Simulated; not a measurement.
SiO$_{2}$:
```
CELL_PARAMETERS angstrom
      0.00000     3.70063     3.70063
      3.70063     0.00000     3.70063
      3.70063     3.70063     0.00000
ATOMIC_POSITIONS crystal
  Si 0.75000 0.75000 0.75000
  Si 0.50000 0.50000 0.50000
  O  0.62500 0.62500 0.12500
  O  0.62500 0.12500 0.62500
  O  0.62500 0.62500 0.62500
  O  0.12500 0.62500 0.62500
```

Tensor components refer to the Cartesian frame of this cell.

Q: Give the high-frequency dielectric tensor and the Born effective charge tensors of the independent atoms from DFPT, DFT-r²SCAN with PAW potentials.

A: 
ε∞:
```
2.01  0.00  0.00
0.00  2.01  0.00
0.00  0.00  2.01
```
Z* of atom 1 (Si), rows: field, columns: displacement, in e:
```
3.47  0.00  0.00
0.00  3.47  0.00
0.00  0.00  3.47
```
Z* of atom 3 (O), rows: field, columns: displacement, in e:
```
-1.74  -0.71   0.71
-0.71  -1.74   0.71
 0.71   0.71  -1.74
```

Static charges for comparison (Bader): Si1 +3.38, O3 -1.69 e. Born charges measure polarisation by displacement and can exceed these by far.

Space group Fd-3m. This is a known high-temperature phase of the composition, computed here at zero pressure and temperature. Symmetry was held in the r²SCAN relaxation. At this level the phase is dynamically unstable (imaginary phonons).

Potentials: the later of the program's two PAW sets.
